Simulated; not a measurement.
BaTiO₃ (cubic perovskite, Pm-3m) at seven volumes, DFT-PBE with PAW potentials, scaled uniformly. One row is withheld.

```json
[
 {"V (Å³/atom)": "11.819", "P (GPa)": "?"},
 {"V (Å³/atom)": "12.209", "P (GPa)": "11.58"},
 {"V (Å³/atom)": "12.598", "P (GPa)": "5.31"},
 {"V (Å³/atom)": "12.988", "P (GPa)": "0.00"},
 {"V (Å³/atom)": "13.377", "P (GPa)": "-4.51"},
 {"V (Å³/atom)": "13.767", "P (GPa)": "-8.32"},
 {"V (Å³/atom)": "14.157", "P (GPa)": "-11.55"}
]
```

**Question.** Fit the shown pressures and predict the withheld one.

**Answer.** P = (3/2)B₀(x^(7/2) − x^(5/2))[1 + (3/4)(B′ − 4)(x − 1)] with x = (V₀/V)^(2/3). Least squares on the six rows gives V₀ = 12.987 Å³/atom, B₀ = 163 GPa, B′ = 4.54. At V = 11.819, x = 1.0648 and P = 19.04 GPa. The run itself gave 18.99 GPa.

This is a known high-temperature phase of the composition, computed here at zero temperature and at fixed volumes, only one of which is at zero pressure. The PBE relaxation kept the symmetry of its start; its stability against distortions is not shown here. No spin polarisation was allowed. Scalar-relativistic: spin–orbit coupling is off unless named, which matters more the heavier the elements.

Potentials: the earlier of the program's two PAW sets.
